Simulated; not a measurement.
Polymorphs of Li$_{3}$Sb, each relaxed with the unnamed program at the r²SCAN level (PAW):

A: P6_3/mmc
a = b = 4.6788 Å, c = 8.3300 Å, α = β = 90.00°, γ = 120.00°

```json
[
 {"atom": "Li", "site": "4f", "symmetry": "3m.", "x": "0.6667", "y": "0.3333", "z": "0.0877"},
 {"atom": "Li", "site": "2b", "symmetry": "-6m2", "x": "0.0000", "y": "0.0000", "z": "0.2500"},
 {"atom": "Sb", "site": "2c", "symmetry": "-6m2", "x": "0.3333", "y": "0.6667", "z": "0.2500"}
]
```

B: Fm-3m
a = b = c = 6.545 Å, α = β = γ = 90.00°

| atom | site | symmetry | x | y | z |
|---|---|---|---|---|---|
| Li | 4b | m-3m | 0.5000 | 0.5000 | 0.5000 |
| Li | 8c | -43m | 0.2500 | 0.2500 | 0.2500 |
| Sb | 4a | m-3m | 0.0000 | 0.0000 | 0.0000 |

Put the candidates in order of energy per atom at 0 K, lowest first, for r²SCAN.

A (+0 meV/atom), B (+11 meV/atom)

Give each one's gap.

A 0.86 eV; B 1.10 eV.

Standing as an ambient phase not checked: A; B. All cells were relaxed under the symmetry of their starts (and spin orders); stability against distortions was not tested throughout. Scalar-relativistic: spin–orbit coupling is off unless named, which matters more the heavier the elements.

Energies hold the estimated change up to a 700 eV cutoff; steps of a few meV lie near the error of the meshes.

Potentials: the later of the program's two PAW sets.
